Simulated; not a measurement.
**Structures of P2N3: which is lowest?**

Plane-wave DFT with scalar-relativistic PAW potentials, cutoff 420 eV, Γ-centred meshes chosen by cell and gap, Gaussian smearing with energies taken to zero width. Every cell was relaxed (cell and atoms) in a run of its own, within the symmetry of its start. Functional: PBE.

Relaxed structures (starts from databases or built by putting these elements on another compound's sites):
A. P-3m1, 5 atoms in the computed cell, a = 2.766 Å, c = 8.016 Å; sites (symmetry × multiplicity) P 3m. × 2, N -3m. × 1 + 3m. × 2; start: built
B. R-3m, 5 atoms in the computed cell, a = 2.766 Å, c = 24.248 Å; sites (symmetry × multiplicity) P 3m × 6, N -3m × 3 + 3m × 6; start: built

Task: Rank them by energy. Could pressure change the order?

Result:
```csv
structure,group,E − E(lowest) (meV/atom),V (Å³/atom),gap on mesh (eV)
A,P-3m1,0.0,10.62,0.00
B,R-3m,0.1,10.71,0.00
```

A and B are level within the 5 meV/atom that separate runs leave open. The two lowest differ in volume by under 3 %, too little for a first-order estimate of what pressure does to that pair (other pairs aren't weighed here). Other structures may lie lower than all of these, and vibrations aren't counted.

Each cell of P2N3 holds layers, and where no dispersion correction was added their binding is poorly described. 

Time and hardware: of two timed runs behind this (PBE cell relaxation; inputs of 5 atoms), the shorter took 3 min of wall time and the longer 8.6 min, on one thread of Intel Xeon Platinum 8259CL (Skylake/Cascade Lake). Launch command: `dft run input.yaml --threads 1 --pin off --max-ram 2560MiB --backend cpu --events-out ev --progress --plain --runs-dir out`. The hosts were shared with other jobs. The program was a development build.
